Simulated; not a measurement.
Data:

ZrTa:
```xyz
4
Lattice="1.4555 -5.6487 0.0000 1.4555 5.6487 0.0000 0.0000 0.0000 4.8607" Properties=species:S:1:pos:R:3 pbc="T T T"
Zr     1.4555    -2.0209     1.2152
Ta     1.4555    -4.9215     1.2152
Zr     1.4555     2.0209     3.6455
Ta     1.4555     4.9215     3.6455
```

This is the PBEsol-relaxed structure.

Task: All from the unnamed program at the PBEsol level (PAW), unless another level is named. Give the density of states at the Fermi level.

Result: 0.99 states/eV per atom (mean over ±0.08 eV).

Task: Predict the formation energy from the elements (no fitted shifts).

Result: 19 kJ/mol of atoms.

Space group Cmcm. The start of the workflow was typed in or built on a structure type; neither database checked (COD, Materials Project) lists it. Whether it is the stable phase at ambient conditions was not checked. Symmetry was held in the PBEsol relaxation; whether a distortion lowers the energy is not shown. The run is not spin-polarised. Its formation energy is positive at this level, so the cell may be metastable or incomplete. The references are the lowest solids computed at this level, not always the standard phases. Scalar-relativistic: spin–orbit coupling is off unless named, which matters more the heavier the elements.

Potentials: the earlier of the program's two PAW sets. The files were generated under PBE; for other functionals the program regenerates the frozen cores, and for LDA and PBEsol the local potential too.
